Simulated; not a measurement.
ThSc

Method: PBEsol, scalar-relativistic; no spin polarisation; PAW, 420 eV, 10×10×10 k-mesh, Gaussian smearing of 0.05 eV. The datasets are the program's generated set soft_2.

```
Sc Th
1.0
     1.71112    0.98792    5.31029
    -1.71112    0.98792    5.31029
     0.00000   -1.97583    5.31029
Sc Th
1 1
Cartesian
  0.0000 0.0000 0.0000
  0.0000 0.0000 7.9654
```

The chain of runs began from a structure of the Materials Project database, expanded in volume; all values here are this work's own. Such entries can be computed or ordered models and not known phases.

Cell and atoms are those of this level's equilibrium.

The cell has space group R-3m (read at 0.01 Å). In it the stress is -0.02, -0.02, 0.03, 0.00, 0.00, 0.00 GPa and the largest force component 0.000 eV/Å. Each change below starts from this cell, without further relaxation. Stress is in GPa, positive in compression, in the order xx, yy, zz, yz, xz, xy; energies are counted from the cell above and are free energies with the smearing's entropy, which match forces and stress in a metal.

Question: What happens when atom 1 (Sc) is moved by 0.08 Å along x?

Answer: The energy changes by 3.7 meV per cell, and the force on it along the shift is -0.092 eV/Å (−F/u = 1.14 eV/Å²). Stress: -0.04, -0.04, 0.10, -0.03, 0.00, 0.00.
```tsv
atom	Fx (eV/Å)	Fy	Fz
Sc1	-0.092	0.000	0.000
Th2	0.092	0.000	0.000
```
In a harmonic crystal the energy would rise by −½F·u = ½ × 1.14 × 0.08² eV = 3.7 meV, which matches.

Question: What stress follows from an engineering strain of 1 % in yz, atoms carried along?

Answer: 0.22, -0.26, 0.05, -0.27, 0.00, 0.00 GPa; the energy changes by 0.4 meV per cell.
The change of the stress over the strain gives a clamped-atom stiffness of about 27 GPa for this component.

Spin–orbit coupling, which matters for such heavy elements, is left out.

Cost: 3 timed runs behind this (PBEsol single point; inputs of 2 atoms) needed 7 to 12 s of wall time each, on 4 threads (processor not recorded). Launch command: `dft run input.yaml --threads 4 --pin off --max-ram 4096MiB --backend cpu --events-out ev --progress --plain --runs-dir out`. The program was a development build.
